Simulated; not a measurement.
LiReC4 and its competing phases

Computed with an electronic-structure code, DFT PBE, scalar-relativistic, plane waves, PAW. All cells share a 420 eV cutoff and Γ-centred k meshes spaced at most about 0.3 Å⁻¹ (about 0.25 or finer for metals, 2π included). No spin polarisation.

Formation energies are uncorrected and refer to the elements' standard structures at the same level.

These are static total energies at zero pressure. These runs have no spin–orbit coupling, which can matter for Re. In LiC6 P6/mmm an odd number of electrons in the primitive cell allows no gap without spin; a larger cell or a magnetic state could open one. The reference form of C is held partly by dispersion forces, which this level lacks.

The competitors are the elements and 6 reference phases of this chemical system (from databases or known types: LiC, LiC12, LiC6, LiRe3, Re2C, ReC), relaxed at the same level; other known phases may be missing.

The candidate was reached from: KAgF4 type (I4/mcm), changed on relaxing.

```cif
data_structure
_symmetry_space_group_name_H-M 'P4/mmm'
_symmetry_Int_Tables_number 123
_cell_length_a 4.0266
_cell_length_b 4.0266
_cell_length_c 4.7488
_cell_angle_alpha 90.000
_cell_angle_beta 90.000
_cell_angle_gamma 90.000
_cell_volume 76.99
loop_
_atom_site_label
_atom_site_type_symbol
_atom_site_symmetry_multiplicity
_atom_site_Wyckoff_symbol
_atom_site_fract_x
_atom_site_fract_y
_atom_site_fract_z
_atom_site_occupancy
Li1 Li 1 b 0.00000 0.00000 0.50000 1
Re1 Re 1 c 0.50000 0.50000 0.00000 1
C1 C 4 i 0.50000 0.00000 0.14043 1
```

The lowest competing mixture at this composition:

```
phase         space group             source  share of atoms  ΔE_f (eV/atom)
   Li                   -            element          0.0694         -0.0036
 LiC6    P6/mmm (No. 191)  Materials Project          0.6806          -0.009
 Re2C  P6_3/mmc (No. 194)  Materials Project          0.2500          -0.053
```

The lowest database cell of Li (-0.0036) lies slightly below the reference, hence the non-zero entry.

Question: What are the hull's energy here, the candidate's formation energy and its margin?

Answer: The hull lies at -0.020 eV/atom, the weighted sum of the last column. The candidate has 1.241 eV/atom, which is 1.26 eV/atom above it. The candidate matches no cell in the subsets of the Crystallography Open Database and the Materials Project at hand. A phase this far over the hull is unlikely to be made. It holds C–C pairs (shortest 1.33 Å).
